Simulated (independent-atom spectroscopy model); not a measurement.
# X-ray reflectivity of GaP / ZnSe / GaAs

Simulated: specular X-ray reflectivity by Parratt recursion with Névot-Croce roughness and Henke factors; no beam divergence or background; θ is the grazing angle of incidence, not 2θ. Photon energy 8047.8 eV; layers from the top.

```
layer  density (g/cm³)  thickness (nm)  roughness of its top (nm)
  GaP             3.93            40.8                       0.84
 ZnSe             5.11            52.2                       0.41
 GaAs             5.32       substrate                       0.93
```

```csv
θ (°),log₁₀ R
0.06,-0.01
0.07,-0.01
0.08,-0.01
0.09,-0.01
0.1,-0.01
0.11,-0.01
0.12,-0.01
0.13,-0.01
0.14,-0.01
0.15,-0.02
0.16,-0.02
0.17,-0.02
0.18,-0.02
0.19,-0.02
0.2,-0.03
0.21,-0.03
0.22,-0.03
0.23,-0.04
0.24,-0.05
0.25,-0.06
0.26,-0.08
0.27,-0.13
0.28,-0.50
0.29,-0.44
0.3,-0.33
0.31,-0.96
0.32,-1.61
0.33,-1.17
0.34,-1.01
0.35,-1.03
0.36,-1.28
0.37,-1.55
0.38,-1.85
0.39,-1.98
0.4,-1.70
0.41,-1.59
0.42,-1.62
0.43,-1.68
0.44,-1.79
0.45,-2.04
```

The reflectivity stays below one half from 0.28° on. Away from its ends the grid shows 3 minima deeper than 0.02 in log₁₀ R, and log₁₀ R is -2.0 at 0.45°.
